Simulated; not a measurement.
The relaxed structure here is a generated cell of Mo: the first start was made by placing the elements on the sites of a structure type, and the end was not matched to a known phase here, so it may be hypothetical. Known forms of Mo include space group No. 229.

One stationary structure of Mo. Method: r2SCAN (plane waves to 500 eV, PAW, scalar-relativistic).

```cif
data_Mo3
_chemical_formula_sum 'Mo3'
_space_group_name_H-M_alt 'P 1'
_space_group_IT_number 1
_cell_length_a 5.20005
_cell_length_b 5.20005
_cell_length_c 2.54600
_cell_angle_alpha 90.000
_cell_angle_beta 90.000
_cell_angle_gamma 120.000
loop_
_space_group_symop_operation_xyz
  'x, y, z'
loop_
_atom_site_label
_atom_site_type_symbol
_atom_site_fract_x
_atom_site_fract_y
_atom_site_fract_z
_atom_site_occupancy
Mo1 Mo 0.50000 0.00000 0.50000 1
Mo2 Mo 0.50000 0.50000 0.50000 1
Mo3 Mo 0.00000 0.50000 0.50000 1
```

Q: Find the space group and the Wyckoff positions (tolerance 0.01 Å).

A: Space group P6/mmm (No. 191); a = b = 5.200 Å, c = 2.546 Å, α = β = 90.00°, γ = 120.00°

```csv
atom,site,symmetry,x,y,z
Mo,3g,mmm,0.5000,0.5000,0.5000
```

Q: Give the shortest distances between elements (the closest pairs, up to four, under 3.6 Å).

A: Mo–Mo 2.55 Å.

```yaml
volume_per_atom: 19.87 Å³
band_gap: zero (metallic)
Density of states at the Fermi level: about 0.97 states/eV/atom (0.05 eV Fermi–Dirac broadening, 10×10×18 k-mesh)
```

The calculation was done without spin polarisation, so it does not test for magnetism.

The run could not lose the symmetry of its start, so the end can be a saddle point.
